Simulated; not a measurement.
LuBi (rock salt, Fm-3m) at seven volumes, plane-wave PAW PBEsol, scaled uniformly. One row is withheld.

```csv
V (Å³/atom),P (GPa)
26.244,?
27.109,4.30
27.974,1.98
28.839,0.00
29.705,-1.70
30.570,-3.16
31.435,-4.40
```

**Question.** Fit the shown pressures and predict the withheld one.

**Answer.** P = (3/2)B₀(x^(7/2) − x^(5/2))[1 + (3/4)(B′ − 4)(x − 1)] with x = (V₀/V)^(2/3). Least squares on the six rows gives V₀ = 28.838 Å³/atom, B₀ = 61.1 GPa, B′ = 4.18. At V = 26.244, x = 1.0649 and P = 7.02 GPa. The run itself gave 7.00 GPa.

The first step of the workflow began from a Materials Project structure, measured or hypothetical; the Crystallography Open Database copy checked does not list it. Whether it is the stable phase at ambient conditions was not checked. Symmetry was held in the PBEsol relaxation; of distortions, only those at the zone centre were tested. Spin–orbit coupling is left out wherever it is not named.

Potentials: the later of the program's two PAW sets.
